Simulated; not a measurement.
BaCuSF:
```
CELL_PARAMETERS angstrom
      4.03497     0.00000     0.00000
      0.00000     4.03497     0.00000
      0.00000     0.00000     8.96159
ATOMIC_POSITIONS crystal
  Ba 0.00000 0.50000 0.81973
  Ba 0.50000 0.00000 0.18027
  Cu 0.50000 0.50000 0.50000
  Cu 0.00000 0.00000 0.50000
  S  0.00000 0.50000 0.35613
  S  0.50000 0.00000 0.64387
  F  0.50000 0.50000 0.00000
  F  0.00000 0.00000 0.00000
```

Plane-wave PAW PBEsol gives a gap of 1.48 eV without spin–orbit coupling, maximum at Γ, minimum at Γ.

### Question
What happens when spin–orbit coupling is switched on?

### Answer
The gap falls by 0.01 eV, to 1.47 eV; maximum at Γ, minimum at Γ.

### Question
Give the electron effective mass with spin–orbit coupling.

### Answer
0.36, 0.36, 2.1 mₑ (principal values).

### Question
Give the hole effective mass with spin–orbit coupling.

### Answer
0.64 along x (mₑ).

Space group P4/nmm. The first step of the workflow began from a Materials Project structure, measured or hypothetical; the Crystallography Open Database copy checked does not list it. Whether it is the stable phase at ambient conditions was not checked. Symmetry was held in the PBEsol relaxation; its stability against distortions is not shown here. The run is not spin-polarised. No Hubbard U is applied.

Potentials: the earlier of the program's two PAW sets. The files were generated under PBE; for other functionals the program regenerates the frozen cores, and for LDA and PBEsol the local potential too.
